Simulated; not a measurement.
Input:

Ge4Ir:
Space group P3₁21 (No. 152); a = 6.2334 Å, b = 6.2334 Å, c = 7.8066 Å, α = 90.00°, β = 90.00°, γ = 120.00°

| atom | site | symmetry | x | y | z |
|---|---|---|---|---|---|
| Ge | 3a | .2. | 0.3847 | 0.3847 | 0.0000 |
| Ge | 3a | .2. | 0.9265 | 0.9265 | 0.0000 |
| Ge | 6c | 1 | 0.2194 | 0.4812 | 0.4499 |
| Ir | 3b | .2. | 0.6827 | 0.6827 | 0.5000 |

This is the r²SCAN-relaxed structure.

Problem. All from DFT-r²SCAN with PAW potentials, unless another level is named. Estimate the electronic character.

Solution. metallic (no gap).

Problem. And the density of states at the Fermi level?

Solution. 0.24 states/eV per atom (mean over ±0.08 eV).

Problem. Next, the formation energy from the elements (no fitted shifts)?

Solution. -0.12 eV/atom.

Space group P3_121. The first step of the workflow began from a Materials Project structure, measured or hypothetical; the Crystallography Open Database copy checked does not list it. Its standing as an ambient phase is unchecked. The cell was relaxed with r²SCAN under the symmetry of its start; whether a distortion lowers the energy is not shown. The run is not spin-polarised. The references are the lowest solids computed at this level, not always the standard phases. Spin–orbit coupling is left out wherever it is not named.

Potentials: the later of the program's two PAW sets.
